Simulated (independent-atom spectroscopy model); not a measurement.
# X-ray fluorescence of DySi₂Ni

Material: DySi₂Ni, density 7.177 g/cm³ (from a DFT-relaxed cell). Calculated with the Sherman equation for a thick sample under monochromatic light: primary fluorescence only, ideal detector. Only a fixed set of main lines is modelled (Kα, Kβ; from Sc Lℓ, Lη, Lα, Lβ1-4,6,15, Lγ1-3; from Gd Mα and Mβ, which are rough), and Siegbahn partners within 80 eV are merged at their weighted mean. Lines under 1 keV or 0.3 % are left out.

Conditions: 59.54 keV photons, incidence 30°, take-off 60° from the surface.

| energy (keV) | assignment | relative intensity | depth (μm) |
| --- | --- | --- | --- |
| 6.491 | Dy Lα1,2 | 1.9 | 6.8 |
| 7.248 | Dy Lβ1 | 1.4 | 8.9 |
| 7.472 | Ni Kα1,2 | 0.44 | 9.5 |
| 7.636 | Dy Lβ2,15 | 0.47 | 10 |
| 45.208 | Dy Kα2 | 55.4 | 68 |
| 45.998 | Dy Kα1 | 100.0 | 69 |
| 51.947 | Dy Kβ3 | 11.4 | 73 |
| 52.113 | Dy Kβ1 | 22.0 | 73 |
| 53.482 | Dy Kβ2 | 7.7 | 74 |

The depth is the 1/e sampling depth of each line in this geometry.

No peak is listed for Si: its lines are not excited, lie outside the range or fall under the cut.
